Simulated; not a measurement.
Mg$_{3}$ZnO$_{4}$ in space group Pm-3m (No. 221; Mg on 3c, Zn on 1a, O on 3d, O on 1b), DFT-PBE with PAW potentials, all energies at zero smearing, with the estimated change up to a 700 eV cutoff added, with one set of potentials and settings (totals compare only within such a set). Cell of 8 atoms (3 Mg, 1 Zn, 4 O): -11369.026 eV.

| element | reference phase | E (eV/atom) |
|---|---|---|
| Mg | P6_3/mmc, 2 atoms in the cell | -1923.8026 |
| Zn | C2/m, 3 atoms in the cell | -3319.0295 |
| O | C2/m, 4 atoms in the cell, spin-polarised | -565.0000 |

Formation energy per atom, worked out: (-11369.026 − 3×(-1923.8026) − 1×(-3319.0295) − 4×(-565.0000))/8 = -2.324 eV/atom (-224 kJ per mol of atoms), at 0 K, without zero-point energy or fitted corrections.

The first step of the workflow began from a Materials Project structure, measured or hypothetical; the Crystallography Open Database copy checked does not list it. With Mg and Zn taken as one species the cell has the higher symmetry Fm-3m, so it may be an ordered model of a mixed-site phase. Whether it is the stable phase at ambient conditions was not checked. The PBE relaxation kept the symmetry of its start; phonons on a q-mesh show no instability. The references are the lowest solids computed at this level, not always the standard phases (solids in place of the gases).

Potentials: the later of the program's two PAW sets.
